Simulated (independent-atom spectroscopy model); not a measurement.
X-ray reflectivity of InP / TiSi₂ / MgO

Calculated: specular X-ray reflectivity by Parratt recursion with Névot-Croce roughness and Henke factors; no beam divergence or background; θ is the grazing angle of incidence, not 2θ. Photon energy 6930.3 eV; layers from the top.

```
layer  density (g/cm³)  thickness (nm)  roughness of its top (nm)
  InP             4.37            9.43                       0.81
TiSi₂             3.87            10.6                       0.92
  MgO             3.58       substrate                       0.69
```

```
θ (°)  log₁₀ R
  0.1    -0.03
 0.15    -0.05
  0.2    -0.07
 0.25    -0.11
  0.3    -0.19
 0.35    -0.67
  0.4    -1.15
 0.45    -1.49
  0.5    -1.69
 0.55    -1.93
  0.6    -2.24
 0.65    -2.49
  0.7    -2.61
 0.75    -2.73
  0.8    -2.91
 0.85    -3.10
  0.9    -3.20
 0.95    -3.26
    1    -3.39
 1.05    -3.60
  1.1    -3.81
 1.15    -3.92
  1.2    -3.98
 1.25    -4.10
  1.3    -4.28
 1.35    -4.44
  1.4    -4.50
 1.45    -4.54
  1.5    -4.66
 1.55    -4.86
  1.6    -5.06
 1.65    -5.15
  1.7    -5.20
 1.75    -5.33
  1.8    -5.53
 1.85    -5.72
  1.9    -5.76
 1.95    -5.79
    2    -5.90
 2.05    -6.12
  2.1    -6.35
 2.15    -6.44
  2.2    -6.47
 2.25    -6.59
  2.3    -6.83
 2.35    -7.07
  2.4    -7.13
 2.45    -7.13
  2.5    -7.23
 2.55    -7.48
```

The reflectivity stays below one half from 0.35° on. Away from its ends the grid shows no minima deeper than 0.02 in log₁₀ R, and log₁₀ R is -7.5 at 2.55°.
